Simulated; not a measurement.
AuS (zincblende structure)

The computed numbers are results of PBE, scalar-relativistic (no spin polarisation) in a plane-wave PAW code at 420 eV, 10×10×10 k-mesh, Gaussian smearing of 0.05 eV; PAW files: the program's generated set soft_2.

```
Au S
1.0
     0.00000    2.83173    2.83173
     2.83173    0.00000    2.83173
     2.83173    2.83173    0.00000
Au S
1 1
Direct
  0.00000 0.00000 0.00000
  0.25000 0.25000 0.25000
```

The structure was built from a prototype; whether the compound forms in it isn't claimed.

The run above is the reference. The same cell was run again with other input settings; several of them aren't fit for production, so the rows show the settings' effect and aren't properties of the material.

```tsv
keys changed	outcome	ΔE (meV/atom)	P (GPa)	gap on the mesh (eV)	cell moment (μB)	largest force component (eV/Å)	SCF iterations	rough core-seconds	new warnings
none (reference)	converged	0.0	0.0	metal	–	0.000	–	–	–
scf.occupations.method: "gaussian" → "methfessel_paxton"; scf.occupations.width: 0.05 → 0.2; scf.initial_density.chi_scale: 0.1	converged	-0.5	0.0	metal	–	0.000	7	3	–
hamiltonian.xc: "pbe" → "pbesol"; accuracy: "high"	converged	–	-4.2	metal	–	0.000	8	4	–
kpoints.mp_grid.grid: [10, 10, 10] → [3, 3, 3]	converged	17.8	0.1	metal	–	0.000	8	0.8	–
scf.initial_density.chi_scale: 0.3; scf.eigensolver.kind: "davidson"	converged	0.0	0.0	metal	–	0.000	7	4	–
scf.eigensolver.kind: "davidson"	converged	0.0	0.0	metal	–	0.000	6	4	–
```

ΔE is the energy with the smearing extrapolated to zero. It is left out where the change alters the Hamiltonian or the spin treatment. The varied runs start from atomic densities (corrected by the program's trained start where that serves), with the default search for lower states unless a row changes it.

Task: What happens with these changes: kpoints.mp_grid.grid: [10, 10, 10] → [8, 8, 8]?

Result: outcome converged, ΔE (meV/atom) -2.8, P (GPa) -0.2, gap on the mesh (eV) metal, largest force component (eV/Å) 0.000, SCF iterations 6, rough core-seconds 2.9.

Task: What happens with these changes: kpoints.mp_grid.grid: [10, 10, 10] → [12, 12, 12]; scf.occupations.method: "gaussian" → "methfessel_paxton"; scf.occupations.width: 0.05 → 0.001; hamiltonian.pseudopotentials: {"kind": "paw", "source": "jth"}?

Result: outcome converged, P (GPa) 0.4, gap on the mesh (eV) metal, largest force component (eV/Å) 0.000, SCF iterations 6, rough core-seconds 5, new warnings cutoff below recommended; radial quadrature taken.

Changing scf.eigensolver.kind only steers the path to self-consistency, so the energy stays within 0.5 meV/atom.

Other pseudopotential files need their own cutoff; where it is too low, pressure and moments show the cutoff and not the files.

1 further run (cut off, refused for memory, with changed atoms or starts, or in doubt) is left out.

Of the reference: Spin–orbit coupling, which matters for such heavy elements, is left out. The cell is a metal with an odd number of electrons, and spin polarisation wasn't tried.

Hardware for the timed runs behind this: 2 threads of Arm Neoverse V1. The hosts were shared, and the program was a development build.
